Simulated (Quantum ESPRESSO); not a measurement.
H₄NCl, space group P-43m (No. 215):

```
CELL_PARAMETERS angstrom
      3.80860     0.00000     0.00000
      0.00000     3.80860     0.00000
      0.00000     0.00000     3.80860
ATOMIC_POSITIONS crystal
  H  0.15067 0.15067 0.84933
  H  0.15067 0.84933 0.15067
  H  0.84933 0.84933 0.84933
  H  0.84933 0.15067 0.15067
  N  0.00000 0.00000 0.00000
  Cl 0.50000 0.50000 0.50000
```
The cell was made here from a computed Materials Project entry: H1 and its equivalents moved by 0.04 Å along (-0.58, -0.58, 0.58), space group kept. The parent is H4NCl in P-43m; whether this form has been observed was not checked. Stability against distortions was not tested.

```tsv
site	Wyckoff letter	site symmetry
H	e	3m
N	a	-43m
Cl	b	-43m
```

Cores are frozen. Against all-electron runs on small test molecules, this scheme's |Vzz| missed by −3 to +1 % on H.

Q: Where does symmetry force the field gradient to vanish or to be axial, and what does the PAW reconstruction of the field gradient on a scalar-relativistic PBE ground state (a modified build of Quantum ESPRESSO, JTH datasets) give?

A: 
```json
[
 {"site": "H", "by symmetry": "axial, η = 0 (an axis of order 3 or more)", "Vzz (a.u.)": "0.385", "η_Q": "0.00"},
 {"site": "N", "by symmetry": "vanishes (cubic site)", "Vzz (a.u.)": "0", "η_Q": "–"},
 {"site": "Cl", "by symmetry": "vanishes (cubic site)", "Vzz (a.u.)": "0", "η_Q": "–"}
]
```
